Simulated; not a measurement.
YPt₃:
Space group I4/mmm (No. 139); a = b = 4.047 Å, c = 8.332 Å, α = β = γ = 90.00°

```tsv
atom	site	symmetry	x	y	z
Pt	2b	4/mmm	0.0000	0.0000	0.5000
Pt	4d	-4m2	0.0000	0.5000	0.2500
Y	2a	4/mmm	0.0000	0.0000	0.0000
```
(The calculation used a cell of 4 atoms; values per cell refer to that cell.)

Relaxed with PBEsol.

Question: Decompose the optical modes at the zone centre into irreducible representations, and say which are infrared and Raman allowed.

Answer: Point group 4/mmm: Γ_opt = 2A2u + B1g + Eg + 2Eu. Infrared: A2u, Eu. Raman: B1g, Eg.

Question: Assign frequencies (DFPT, PBEsol (plane waves, PAW)).

Answer: Eu 76, B1g 95, A2u 111, Eg 113, A2u 190, Eu 190 cm⁻¹.

Subscripts of B labels follow the axes of the standard setting.

The cell is a constructed one: a structure type filled with these elements; neither database checked (COD, Materials Project) lists it. COD files the formula under space group No. 221. Whether it is the stable phase at ambient conditions was not checked. The PBEsol relaxation kept the symmetry of its start; its stability against distortions is not shown here. The run is not spin-polarised. As this level gives no gap, phonon frequencies hold no LO–TO term and depend on the k-mesh and smearing (Fermi–Dirac, 0.1 eV here). Axis ratios of metals converge slowly with the k-mesh, so a and c are less sure than the volume. Scalar-relativistic: spin–orbit coupling is off unless named, which matters more the heavier the elements.

Potentials: the earlier of the program's two PAW sets. The files were generated under PBE; for other functionals the program regenerates the frozen cores, and for LDA and PBEsol the local potential too.
